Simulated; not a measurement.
**ThSb in the zincblende structure**

Computed with an electronic-structure code (plane waves, PAW, 420 eV cutoff): PBEsol, scalar-relativistic, no spin polarisation, 8×8×8 k-mesh, Gaussian smearing of 0.05 eV; PAW files: the program's generated set soft_2.

```xyz
2
Lattice="0.0000 3.4973 3.4973 3.4973 0.0000 3.4973 3.4973 3.4973 0.0000" Properties=species:S:1:pos:R:3 pbc="T T T"
Th    0.0000    0.0000    0.0000
Sb    1.7486    1.7486    1.7486
```

This is a trial structure; measured cells of the compound in the Crystallography Open Database are in space group Fm-3m (rock salt).

Cell and atoms are those of this level's equilibrium.

The cell has space group F-43m (read at 0.01 Å). In it the stress is 0.00, 0.00, 0.00, 0.00, 0.00, 0.00 GPa and the largest force component 0.000 eV/Å. Each change below starts from this cell, without further relaxation. Stress is in GPa, positive in compression, in the order xx, yy, zz, yz, xz, xy; energies are counted from the cell above and are free energies with the smearing's entropy, which match forces and stress in a metal.

Q: What happens when atom 1 (Th) is moved by 0.12 Å along x?

A: The energy changes by 48.2 meV per cell, and the force on it along the shift is -0.803 eV/Å (−F/u = 6.70 eV/Å²). Stress: 0.03, 0.36, 0.36, 2.77, 0.00, 0.00.
| atom | Fx (eV/Å) | Fy | Fz |
| --- | --- | --- | --- |
| Th1 | -0.803 | 0.000 | 0.000 |
| Sb2 | 0.803 | 0.000 | 0.000 |
In a harmonic crystal the energy would rise by −½F·u = ½ × 6.70 × 0.12² eV = 48.2 meV, which matches.

Q: What stress follows from an engineering strain of 3 % in yz, atoms carried along?

A: 0.07, 0.05, 0.05, -1.16, 0.00, 0.00 GPa; the energy changes by 9.3 meV per cell.
```tsv
atom	Fx (eV/Å)	Fy	Fz
Th1	0.366	0.000	0.000
Sb2	-0.366	0.000	0.000
```
The change of the stress over the strain gives a clamped-atom stiffness of about 39 GPa for this component.
In a harmonic crystal the energy would rise by V(½Cε² − σ₀ε), with σ₀ the stress of the unstrained cell, = 9.3 meV, which matches.

For elements this heavy, spin–orbit coupling would shift levels and gaps; it isn't included here. The cell is a metal with an odd number of electrons, and spin polarisation wasn't tried.

Timing: 3 timed runs behind this (PBEsol single point; inputs of 2 atoms) took 7.4 to 14 s of wall time each, on 4 threads of Arm Neoverse N1. Launch command: `dft run input.yaml --threads 4 --pin off --max-ram 4096MiB --backend cpu --events-out ev --progress --plain --runs-dir out`. The hosts were shared, so the times are rough. The program was a development build.
